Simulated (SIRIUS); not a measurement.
A self-consistent single point of InSb (F-43m, 8 atoms in the cell; from Materials Project mp-20012) with SIRIUS.

Method: PBE, PseudoDojo 0.5 standard norm-conserving PBE (tails mended) pseudopotentials (plane waves; SIRIUS 7.12.0).

```
InSb
1.0
    6.63322     0.00000     0.00000
    0.00000     6.63322     0.00000
    0.00000     0.00000     6.63322
In Sb
4 4
Direct
  0.00000   0.00000   0.00000
  0.00000   0.50000   0.50000
  0.50000   0.00000   0.50000
  0.50000   0.50000   0.00000
  0.25000   0.25000   0.75000
  0.25000   0.75000   0.25000
  0.75000   0.25000   0.25000
  0.75000   0.75000   0.75000
```

Reference input (self-consistent single point, DFT, LDA (PW92), plane waves, PseudoDojo 0.4 standard norm-conserving LDA (tails mended) pseudopotentials): parameters.ngridk = 3 3 3; parameters.xc_functionals = [XC_LDA_X, XC_LDA_C_PW]; parameters.gk_cutoff = 9.165 1/bohr; parameters.pw_cutoff = 18.331 1/bohr; parameters.smearing = fermi_dirac; parameters.smearing_width = 0.00499791 Ha; potentials = PseudoDojo 0.4 standard norm-conserving LDA (tails mended) pseudopotentials; parameters.electronic_structure_method = pseudopotential; parameters.num_bands = 67; parameters.num_mag_dims = 0; parameters.num_dft_iter = 100; parameters.energy_tol = 1e-07 Ha. This run's input differs from it in these lines:

```diff
@@ -13,5 +13,5 @@
     "electronic_structure_method": "pseudopotential",
-    "xc_functionals": ["XC_LDA_X", "XC_LDA_C_PW"],
-    "gk_cutoff": 9.165,
-    "pw_cutoff": 18.331,
+    "xc_functionals": ["XC_GGA_X_PBE", "XC_GGA_C_PBE"],
+    "gk_cutoff": 8.944,
+    "pw_cutoff": 17.889,
     "ngridk": [3, 3, 3],
```

Log, with long lists cut:

```
[find] density tolerance         : 1e-06
[find] total energy tolerance    : 1e-07
[find] iter_solver_tol (initial) : 0.01
[find] iter_solver_tol (target)  : 1e-13
[find] num_dft_iter              : 100
Charges and magnetic moments
--------------------------------------------------------------------------------
total charge          : 112.000000
[find] | SCF iteration   0 out of 100|
[diagonalize] iterative solver tolerance (occupied, empty): 0.01 0.01
[diagonalize] average number of iterations: 2.5
[find] Charges and magnetic moments
[find] total charge          : 112.000000
[find] Energy
   [... lines left out ...]

[find] Charges and magnetic moments
[find] total charge          : 112.000000
[find] Energy
[find] smearing (-TS)                 :      -0.00171509
[find] Total energy                   :    -629.57328318 (Ha),   -1259.14656636 (Ry)
[find] Free energy (E-TS)             :    -629.57499827 (Ha),   -1259.14999654 (Ry)
[find] band gap (eV)                  :       0.00000000
[find] Efermi                         :       0.25402193
[find] iteration : 24, RMS (target) : 6.1783e-07 (1.0000e-06) , energy difference (target) : -8.9595e-09 (1.0000e-07)
[find] bands are converged : true
[find] iterative solver converged : false
[find] converged after 25 SCF iterations!
[find] Charges and magnetic moments
[find] total charge          : 112.000000
[find] Energy
[find] smearing (-TS)                 :      -0.00171509
[find] Total energy                   :    -629.57328318 (Ha),   -1259.14656636 (Ry)
[find] Free energy (E-TS)             :    -629.57499827 (Ha),   -1259.14999654 (Ry)
[find] band gap (eV)                  :       0.00000000
[find] Efermi                         :       0.25402193
[ground_state] === stress tensor components [kbar] ===
[ground_state] === stress_total ===
[ground_state]    -1.250154    0.000000    0.000000
[ground_state]     0.000000   -1.250154    0.000000
[ground_state]     0.000000    0.000000   -1.250154
[ground_state] ==== total Forces in Ha/bohr =====
[ground_state] atom:    0, force:       0.0000000      0.0000000     -0.0000000
   [... zero for the other atoms too ...]
```

The run converged in 25 iterations. SIRIUS prints the stress tensor with tension positive. Against the reference run the pressure goes from -3.10 to 0.13 GPa.

The structure comes from a collection of computed structures, made at another level of theory; the collection holds predicted forms beside known ones. No clean gap shows at this smearing width and mesh (spacing up to 0.32 Å⁻¹); the mesh is coarse for partly filled bands, so the values carry mesh errors. Semi-local functionals can close small gaps.

Cost on one core: about 2.6 core-minutes (a rough figure).

“Tails mended”: in these copies of the files the far tail of each local potential was reset to the Coulomb form.
